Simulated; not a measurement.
The relaxed structure here is a generated cell of Pd: the first start was made by placing the elements on the sites of a structure type, and the end was not matched to a known phase here, so it may be hypothetical. Known forms of Pd include space group No. 225.

A relaxed structure of Pd. Space group P6/mmm (No. 191). The numbers are results of PBEsol (plane waves to 420 eV, PAW, scalar-relativistic), not measurements.

```cif
data_Pd3
_chemical_formula_sum 'Pd3'
_space_group_name_H-M_alt 'P 1'
_space_group_IT_number 1
_cell_length_a 5.14991
_cell_length_b 5.14991
_cell_length_c 2.54396
_cell_angle_alpha 90.000
_cell_angle_beta 90.000
_cell_angle_gamma 120.000
loop_
_space_group_symop_operation_xyz
  'x, y, z'
loop_
_atom_site_label
_atom_site_type_symbol
_atom_site_fract_x
_atom_site_fract_y
_atom_site_fract_z
_atom_site_occupancy
Pd1 Pd 0.50000 0.00000 0.50000 1
Pd2 Pd 0.50000 0.50000 0.50000 1
Pd3 Pd 0.00000 0.50000 0.50000 1
```

For Pd, the volume per atom is 19.48 Å³ and the band gap is zero (metallic). The density of states at the Fermi level comes out as about 1.4 states/eV/atom (0.05 eV Fermi–Dirac broadening, 11×11×18 k-mesh), the shortest distances is Pd–Pd 2.54 Å and the k-mesh comes out as 11×11×18.

Band energies at high-symmetry points (eV from the Fermi level; labels of this space group; no spin-orbit coupling), from −5 eV up to 3.9 eV:

```csv
point,energies
Γ,-4.25 -4.25 -3.98 -3.98 -3.74 -1.90 -0.98 -0.98 -0.75 -0.75 0.12 0.20 0.20 0.99 1.29 3.28 3.28
M,-4.68 -4.43 -4.02 -3.63 -2.96 -2.59 -2.23 -2.08 -1.99 -1.45 -0.80 -0.76 -0.63 -0.45 -0.43 0.18 2.58
K,-4.63 -4.63 -4.04 -4.03 -4.03 -3.64 -2.62 -2.62 -1.72 -1.13 -1.13 -0.99 -0.99 -0.73 -0.24 -0.24 -0.10 0.56
A,-4.98 -3.98 -3.98 -3.62 -3.62 -2.42 -1.73 -1.48 -1.48 -0.46 -0.46 0.81 1.12 1.41 1.41
L,-4.82 -4.01 -3.72 -3.68 -3.11 -2.89 -2.79 -2.04 -1.98 -1.54 -1.37 -1.21 -0.95 -0.50 1.36 3.45
H,-4.33 -4.33 -3.81 -3.05 -3.03 -3.03 -2.69 -2.69 -2.02 -1.85 -1.85 -0.70 -0.45 -0.45 0.59
```

The run was done without spin polarisation, so magnetic states were not tried.

The run could not lose the symmetry of its start, so the end can be a saddle point.
